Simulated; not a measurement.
TaTe in space group Cmcm (No. 63; Te on 4c, Ta on 4c) at seven volumes, the unnamed program at the PBEsol level (PAW), shape and atoms relaxed at each. One row is withheld.

| V (Å³/atom) | P (GPa) |
|---|---|
| 19.115 | 14.05 |
| 19.745 | 8.51 |
| 20.375 | 3.95 |
| 21.005 | 0.00 |
| 21.635 | ? |
| 22.266 | -6.06 |
| 22.896 | -8.35 |

Task: Fit the shown pressures and predict the withheld one.

Result: Third-order Birch–Murnaghan: P = (3/2)B₀(x^(7/2) − x^(5/2))[1 + (3/4)(B′ − 4)(x − 1)] with x = (V₀/V)^(2/3). Least squares on the six rows gives V₀ = 21.007 Å³/atom, B₀ = 119.0 GPa, B′ = 4.72. At V = 21.635, x = 0.9806 and P = -3.27 GPa. The run itself gave -3.31 GPa.

The start of the workflow was typed in or built on a structure type; neither database checked (COD, Materials Project) lists it. Whether it is the stable phase at ambient conditions was not checked. Symmetry was held in the PBEsol relaxation; whether a distortion lowers the energy is not shown. The run is not spin-polarised. Spin–orbit coupling is left out wherever it is not named.

Potentials: the earlier of the program's two PAW sets. The files were generated under PBE; for other functionals the program regenerates the frozen cores, and for LDA and PBEsol the local potential too.
